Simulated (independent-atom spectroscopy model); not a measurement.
Model calculation of the specular X-ray reflectivity by Parratt recursion with Névot-Croce roughness and Henke factors; no beam divergence or background; θ is the grazing angle of incidence, not 2θ. Photon energy 17479.3 eV (λ = 0.7093 Å).

Question: A film of Co lies on Si (density 2.33 g/cm³, roughness 0.56 nm). What thickness, density and surface roughness give this curve?

| θ (°) | log₁₀ R |
| --- | --- |
| 0.1 | -0.02 |
| 0.15 | -0.12 |
| 0.2 | -0.48 |
| 0.25 | -1.75 |
| 0.3 | -2.10 |
| 0.35 | -1.97 |
| 0.4 | -2.60 |
| 0.45 | -4.26 |
| 0.5 | -3.07 |
| 0.55 | -3.15 |
| 0.6 | -3.91 |
| 0.65 | -4.95 |
| 0.7 | -4.03 |
| 0.75 | -4.17 |
| 0.8 | -4.98 |
| 0.85 | -5.72 |
| 0.9 | -4.98 |
| 0.95 | -5.14 |
| 1 | -5.92 |
| 1.05 | -6.47 |
| 1.1 | -5.96 |
| 1.15 | -6.14 |
| 1.2 | -6.81 |
| 1.25 | -7.24 |
| 1.3 | -6.98 |
| 1.35 | -7.17 |
| 1.4 | -7.72 |
| 1.45 | -8.09 |
| 1.5 | -8.03 |
| 1.55 | -8.24 |
| 1.6 | -8.70 |

Answer: The curve was made with thickness 10 nm, density 7.82 g/cm³ and roughness 0.7 nm. In a fit the fringe spacing fixes the thickness, the fringe contrast, and the critical angle where the film's is the higher one, the density, and the decay at high angle the roughness. Three successive clear minima on this grid, from 1.05° to 1.45°, give λ/(2Δsin θ) ≈ 10 nm without a refraction correction.
